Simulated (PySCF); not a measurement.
A molecule has these computed properties:

```
Quantity                                                                                               Value
------------------------------------------------------------------------------------------------  ----------
highest occupied level (M06-2X/def2-TZVPD, PySCF; gas phase, geometry B3LYP-D3(BJ)/def2-SVP)        -8.52 eV
dipole moment (M06-2X/def2-TZVPD, PySCF; gas phase, geometry B3LYP-D3(BJ)/def2-SVP)                   1.83 D
highest occupied level (PBE/def2-TZVPD, PySCF; gas phase, geometry B3LYP-D3(BJ)/def2-SVP)           -6.24 eV
dipole moment (PBE/def2-TZVPD, PySCF; gas phase, geometry B3LYP-D3(BJ)/def2-SVP)                      1.65 D
orbital gap (M06-2X/def2-TZVPD, PySCF; gas phase, geometry B3LYP-D3(BJ)/def2-SVP)                    8.70 eV
mean static polarisability (PBE/def2-TZVPD, PySCF; gas phase, geometry B3LYP-D3(BJ)/def2-SVP)     64.5 bohr³
mean static polarisability (M06-2X/def2-TZVPD, PySCF; gas phase, geometry B3LYP-D3(BJ)/def2-SVP)  61.6 bohr³
orbital gap (PBE/def2-TZVPD, PySCF; gas phase, geometry B3LYP-D3(BJ)/def2-SVP)                       4.59 eV
```

Task: Identify it.
A. BrPb (SMILES [Br][Pb], multiplicity 2)
B. C2H2BrCl (SMILES Cl/C=C\Br)
C. CClF2+ (SMILES F[C](F)Cl, charge +1)
D. CAuO+ (SMILES [O+]#[C-]->[Au+])

Result: B, C2H2BrCl (SMILES Cl/C=C\Br). The others differ: CAuO+ (SMILES [O+]#[C-]->[Au+]) has highest occupied level -14.23 eV (PBE/def2-TZVPD, PySCF; gas phase, geometry B3LYP-D3(BJ)/def2-TZVP) and mean static polarisability 31.2 bohr³ (PBE/def2-TZVPD, PySCF; gas phase, geometry B3LYP-D3(BJ)/def2-TZVP); CClF2+ (SMILES F[C](F)Cl, charge +1) has highest occupied level -16.17 eV (PBE/def2-TZVPD, PySCF; gas phase, geometry ωB97X-D3(BJ)/def2-TZVP) and mean static polarisability 25.2 bohr³ (PBE/def2-TZVPD, PySCF; gas phase, geometry ωB97X-D3(BJ)/def2-TZVP); BrPb (SMILES [Br][Pb], multiplicity 2) has dipole moment 4.15 D (M06-2X/def2-TZVPD, PySCF; gas phase, geometry B3LYP-D3(BJ)/def2-TZVP) and dipole moment 3.24 D (PBE/def2-TZVPD, PySCF; gas phase, geometry PBE-D3(BJ)/def2-TZVP).
